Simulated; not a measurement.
# Zr$_{3}$Si$_{2}$Pd$_{4}$: settings compared

Launch command:

```bash
dft run input.yaml --threads 1 --pin off --max-ram 2560MiB --backend cpu --events-out ev --progress --plain --runs-dir out
```

The input file (plane waves):

```yaml
crystal:
  lattice:
    - [3.254308, 5.636622, 0.0]
    - [-3.254308, 5.636622, 0.0]
    - [0.0, 0.0, 4.065331]
  atoms:
    - { symbol: Pd, position: [0.0, 0.0, 0.5] }
    - { symbol: Pd, position: [0.249, 0.751, 0.0] }
    - { symbol: Pd, position: [0.751, 0.0, 0.0] }
    - { symbol: Pd, position: [0.0, 0.249, 0.0] }
    - { symbol: Si, position: [0.3333, 0.3334, 0.0] }
    - { symbol: Si, position: [0.6667, 0.6666, 0.0] }
    - { symbol: Zr, position: [0.58, 0.42, 0.5] }
    - { symbol: Zr, position: [0.42, 0.0, 0.5] }
    - { symbol: Zr, position: [0.0, 0.58, 0.5] }
  symmetry: { tolerance: 0.0003 }
kpoints:
  mp_grid: { grid: [3, 3, 5], shift: [0, 0, 0] }
magnetization:
  spin_polarized: false
scf:
  occupations: { method: fermi_dirac }
hamiltonian:
  pseudopotentials: { kind: paw }
  xc: pbesol
basis:
  ecutwfc: 420
output:
  forces: true
  stress: true
  eigenvalues: true
```

Origin of the cell: a known structure type with other elements, at an estimated volume, so it need not be a known compound.

The smearing width isn't typed, so it takes its default of 0.1 eV.

Output of this run (shortened):

```
SCF iter   1: F=—  HF=-41263.183929 eV  Δρ=1.06e-2  dr2=1.69e-1
SCF iter   2: F=—  HF=-41263.157213 eV  Δρ=3.94e-3  dr2=2.00e-2
SCF iter   3: F=—  HF=-41263.153322 eV  Δρ=9.92e-4  dr2=1.19e-3
SCF iter   4: F=—  HF=-41263.153105 eV  Δρ=1.69e-4  dr2=7.70e-5
SCF iter   5: F=—  HF=-41263.153079 eV  Δρ=3.37e-5  dr2=3.11e-6
SCF iter   6: F=—  HF=-41263.153078 eV  Δρ=1.05e-5  dr2=1.78e-7
SCF iter   7: F=-41263.153078 eV  HF=-41263.153078 eV  Δρ=3.72e-6  dr2=3.02e-8
SCF 1 converged in 7 iterations: F = -41263.153078 eV  dr2 = 3.02e-8
SCF converged after 7 iterations
Free energy (F): -41263.153078 eV
Harris-Foulkes:  -41263.153078 eV  (|F-HF|=2.55e-8)
Internal energy: -41262.910376 eV  (E = F + TS)
E sigma→0 (E₀):  -41263.031727 eV
Entropy (-TS):   -0.242702 eV (-26.967 meV/atom)
Fermi energy:    16.627132 eV
--- Per-component energies (eV) ---
  E_band       = -955.690779
  E_kinetic    = 3142.057455
  E_local      = -12219.515711  (includes V_loc(G=0)·N_el)
  E_nonlocal   = 1163.085464
  E_hartree    = 5021.977273
  E_xc         = -1270.413500
  E_vxc        = -1521.180234  (∫ρ·V_xc dr)
  E_paw        = -24434.036900  (= ΣΔE_a)
  E_vpaw       = -1564.080411  (= ΣTr[D̂ρ^β])
  E_aug_tail   = 0.000830  (compensation charges beyond the density's cutoff)
  E_ewald      = -12667.835666
  E_core_change = 1.770379  (= ΣΔE_core)
  E_smearing   = -0.242702  (= −TS)
  Σ components = -41263.153078   (vs F -41263.153078, Δ=0.00e0)
--- Forces (eV/Å), atoms counted from 1 ---
  atom   1  Pd     0.000000     0.000000     0.000000
  atom   2  Pd     1.053183     0.000000     0.000000
[… 2 lines left out …]
  atom   5  Si     0.000000     0.000000     0.000000
  atom   6  Si     0.000000    -0.000000     0.000000
  atom   7  Zr     0.633836    -0.000000     0.000000
  atom   8  Zr    -0.316918    -0.548918     0.000000
  atom   9  Zr    -0.316918     0.548918     0.000000
  max |Σ_I F_I| component: 1.11e-16 eV/Å
--- Stress (GPa, compression-positive) ---
       -0.061208       0.000000       0.000000
       -0.000000      -0.061208       0.000000
        0.000000       0.000000       0.200476
  P = ⅓ Tr σ = 0.0260 GPa (0.260 kbar)
```

The same input was run again with these changes:

1. `hamiltonian.dispersion` default → d4; `basis.xc_grid` default → 2
2. `scf.initial_density.chi_scale` default → 0.1
3. `kpoints.mp_grid.shift` [0, 0, 0] → [0.5, 0.5, 0.5]; `scf.mixing.preconditioner` default → resta
4. `total_charge` default → 4; `scf.max_iter` default → 75

```tsv
run	end	SCF iterations	P (GPa)	max force component (eV/Å)	gap on mesh (eV)	moment (μB)	ΔE(σ→0) (meV/atom)
base	converged	7	0.03	1.053	none	–	0
1	converged	7	-2.01	1.058	none	–	–
2	converged	10	0.03	1.053	none	–	0.00
3	converged	11	0.03	1.073	none	–	2.10
4	converged	10	–	0.572	none	–	–
```

Energies are compared only where functional, datasets, charge and starting cell are the same.

Not properties of the system: run 4 (a charge that the system can't hold).

Caveats of the base run: no moments, though an odd count or open d shells may carry them; the k mesh is coarse if the cell is a metal.

Run 3: the k mesh keeps only part of the crystal's symmetry.
Run 4: charged cell with a uniform background, whose pressure depends on convention.

The base run ran for 16 s on 1 thread of Arm Neoverse N1, with other jobs on the host, peak memory 0.4 GiB, from the program's own first density.
